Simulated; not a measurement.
# Profile along the Sn–Sn line in Sn (space group I4/mmm)

Sn (space group I4/mmm)

Space group I4/mmm (No. 139); a = 3.5196 Å, b = 3.5196 Å, c = 4.1457 Å, α = 90.00°, β = 90.00°, γ = 90.00°

| atom | site | symmetry | x | y | z |
|---|---|---|---|---|---|
| Sn | 2a | 4/mmm | 0.0000 | 0.0000 | 0.0000 |
(The calculation used a cell of 1 atom; values per cell refer to that cell.)

Fields along a shortest Sn–Sn line of a (-1 -1 2) plane (3.24 Å), from Sn to Sn, interpolated on the slice's grid (step about 0.2 Å). Computed with LDA (plane waves to 420 eV, PAW, scalar-relativistic). k mesh 19×19×19. These are valence fields of a PAW run, semicore shells included where kept as valence: close to a nucleus they are smooth pseudo fields. Sn was relaxed with its symmetry unable to fall. The relaxation of Sn began in Immm and ended in this group. This cell, relaxed at zero pressure, is a computed structure and not an ambient form of Sn: white tin has space group No. 141 and grey tin No. 227. The known body-centred tetragonal form of tin is a high-pressure phase with c shorter than a, unlike here.

```tsv
distance from Sn (Å)	valence electron density (e/Å³)	electron localisation function
0.00	16.50	x
0.16	14.51	x
0.32	9.98	x
0.49	5.54	x
0.65	2.63	0.20
0.81	1.20	0.32
0.97	0.59	0.35
1.13	0.34	0.35
1.30	0.23	0.36
1.46	0.18	0.36
1.62	0.17	0.36
1.78	0.18	0.36
1.94	0.23	0.36
2.11	0.34	0.35
2.27	0.59	0.35
2.43	1.20	0.32
2.59	2.63	0.20
2.75	5.54	x
2.92	9.98	x
3.08	14.51	x
3.24	16.50	x
```

x: too close to a nucleus for the ELF to mean much.

Density on the Sn–Sn line (3.24 Å) at its midpoint: 0.17 e/Å³. ELF at that point: 0.4.
